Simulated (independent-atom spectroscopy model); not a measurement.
## X-ray reflectivity of AlAs / Ni / GaAs

Calculated: specular X-ray reflectivity by Parratt recursion with Névot-Croce roughness and Henke factors; no beam divergence or background; θ is the grazing angle of incidence, not 2θ. Photon energy 8047.8 eV; layers from the top.

```csv
layer,density (g/cm³),thickness (nm),roughness of its top (nm)
AlAs,3.53,9.42,0.23
Ni,8.34,23.9,0.37
GaAs,5.32,substrate,0.33
```

(θ (°), log₁₀ R): (0.080, -0.01), (0.110, -0.01), (0.140, -0.01), (0.170, -0.02), (0.200, -0.02), (0.230, -0.03), (0.260, -0.04), (0.290, -0.06), (0.320, -0.08), (0.350, -0.14), (0.380, -0.24), (0.410, -0.69), (0.440, -1.55), (0.470, -0.97), (0.500, -1.19), (0.530, -1.88), (0.560, -1.64), (0.590, -1.53), (0.620, -1.87), (0.650, -2.84), (0.680, -2.85), (0.710, -2.60), (0.740, -2.79), (0.770, -2.79), (0.800, -2.78), (0.830, -3.19), (0.860, -3.34), (0.890, -2.68), (0.920, -2.48), (0.950, -2.62), (0.980, -3.06), (1.010, -3.21), (1.040, -2.91), (1.070, -2.91), (1.100, -3.25), (1.130, -4.23), (1.160, -4.70), (1.190, -4.22), (1.220, -4.47), (1.250, -3.87), (1.280, -3.49), (1.310, -3.50), (1.340, -3.84), (1.370, -3.95), (1.400, -3.52), (1.430, -3.36), (1.460, -3.50), (1.490, -3.96), (1.520, -4.35), (1.550, -4.02)

The reflectivity stays below one half from 0.41° on. Away from its ends the grid shows 9 minima deeper than 0.02 in log₁₀ R, and log₁₀ R is -4.0 at 1.55°.
